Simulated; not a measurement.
According to DFT-PBEsol with PAW potentials, OsN3 in the ReO3 type structure (Pm-3m) relaxes to a = 3.788 Å. Os has 6 nearest neighbours from 1.89 Å (octahedral); N has 2 nearest neighbours from 1.89 Å (linear). Its formation energy from the elements is 1.29 eV/atom, with no fitted shifts.

Electronic character: metallic (no gap). The magnetic state found is non-magnetic (starting moments vanished).

The bulk modulus is 2390 kbar.

The start of the workflow was typed in or built on a structure type; neither database checked (COD, Materials Project) lists it. Its standing as an ambient phase is unchecked. Symmetry was held in the PBEsol relaxation; whether a distortion lowers the energy is not shown. The workflow began spin-polarised and lost its moments. The cell computed holds one magnetic atom, so no antiferromagnetic order was within reach. Its formation energy is positive at this level, so the cell may be metastable or incomplete. The references are the lowest solids computed at this level, not always the standard phases (solids in place of the gases). Scalar-relativistic: spin–orbit coupling is off unless named, which matters more the heavier the elements.

Potentials: the later of the program's two PAW sets.
